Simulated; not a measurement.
HgS (zinc blende, F-43m) at seven volumes, the unnamed program at the HSE06 level (PAW), scaled uniformly. One row is withheld.

```json
[
 {"V (Å³/atom)": "23.639", "P (GPa)": "?", "gap on the k-mesh (eV)": "?"},
 {"V (Å³/atom)": "24.419", "P (GPa)": "4.24", "gap on the k-mesh (eV)": "0.47"},
 {"V (Å³/atom)": "25.198", "P (GPa)": "1.93", "gap on the k-mesh (eV)": "0.42"},
 {"V (Å³/atom)": "25.977", "P (GPa)": "-0.01", "gap on the k-mesh (eV)": "0.37"},
 {"V (Å³/atom)": "26.757", "P (GPa)": "-1.65", "gap on the k-mesh (eV)": "0.32"},
 {"V (Å³/atom)": "27.536", "P (GPa)": "-3.02", "gap on the k-mesh (eV)": "0.27"},
 {"V (Å³/atom)": "28.315", "P (GPa)": "-4.17", "gap on the k-mesh (eV)": "0.22"}
]
```

Q: Fit the shown pressures and predict the withheld one.

A: P = (3/2)B₀(x^(7/2) − x^(5/2))[1 + (3/4)(B′ − 4)(x − 1)] with x = (V₀/V)^(2/3). Least squares on the six rows gives V₀ = 25.971 Å³/atom, B₀ = 59.3 GPa, B′ = 4.79. At V = 23.639, x = 1.0647 and P = 6.99 GPa. The run itself gave 7.00 GPa.

Q: Do the same for the gap.

A: A parabola in y = ln(V/V₀) gives E_g = 0.37 + (-1.7)y + (-1)y² eV; at y = -0.0941 that is 0.52 eV. The run gave 0.51 eV.

The HSE06 relaxation kept the symmetry of its start. Spin–orbit coupling is left out wherever it is not named.

Potentials: the later of the program's two PAW sets.
